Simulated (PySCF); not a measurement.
# CrO3 (SMILES [O]=[Cr](=[O])=[O]): properties at several levels of theory

**Molecular properties.** Dipole moment: 3.45 D (HF/def2-TZVPD, PySCF) [1]. Dipole moment: 3.14 D (M06-2X/def2-TZVPD, PySCF) [1]. Dipole moment: 2.97 D (PBE/def2-TZVPD, PySCF) [1]. Highest occupied level: -13.52 eV (HF/def2-TZVPD, PySCF) [1]. Highest occupied level: -11.11 eV (M06-2X/def2-TZVPD, PySCF) [1]. Highest occupied level: -7.62 eV (PBE/def2-TZVPD, PySCF) [1]. Mean static polarisability: 38.9 bohr³ (HF/def2-TZVPD, PySCF) [1]. Mean static polarisability: 38.0 bohr³ (M06-2X/def2-TZVPD, PySCF) [1]. Mean static polarisability: 38.9 bohr³ (PBE/def2-TZVPD, PySCF) [1]. Orbital gap: 12.05 eV (HF/def2-TZVPD, PySCF) [1]. Orbital gap: 6.82 eV (M06-2X/def2-TZVPD, PySCF) [1]. Orbital gap: 1.61 eV (PBE/def2-TZVPD, PySCF) [1].

[1] gas phase, geometry PBE0-D3(BJ)/def2-SVP.

Each value carries the errors of the level beside it; levels differ from row to row.
